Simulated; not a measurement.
A starting guess for NbN:

```yaml
crystal:
  lattice:
    - [0.00000, 2.11551, 2.11551]
    - [2.11551, 0.00000, 2.11551]
    - [2.11551, 2.11551, 0.00000]
  atoms:
    - { symbol: N, position: [0.00000, 0.00000, 0.00000] }
    - { symbol: Nb, position: [0.50000, 0.50000, 0.50000] }
```

What pressure does plane-wave PAW PBEsol find here?

43.5 GPa.

Cell and atoms are relaxed under the start's symmetry. What changes?

The volume grows by 10.9 % and the energy changes by -128 meV/atom; space group Fm-3m. Structure at the end of this first relaxation, on a coarse k-mesh:
```yaml
crystal:
  lattice:
    - [0.00000, 2.19006, 2.19006]
    - [2.19006, 0.00000, 2.19006]
    - [2.19006, 2.19006, 0.00000]
  atoms:
    - { symbol: N, position: [0.00000, 0.00000, 0.00000] }
    - { symbol: Nb, position: [0.50000, 0.50000, 0.50000] }
```

The PBEsol relaxation kept the symmetry of its start. No spin polarisation was allowed.

Potentials: the later of the program's two PAW sets.
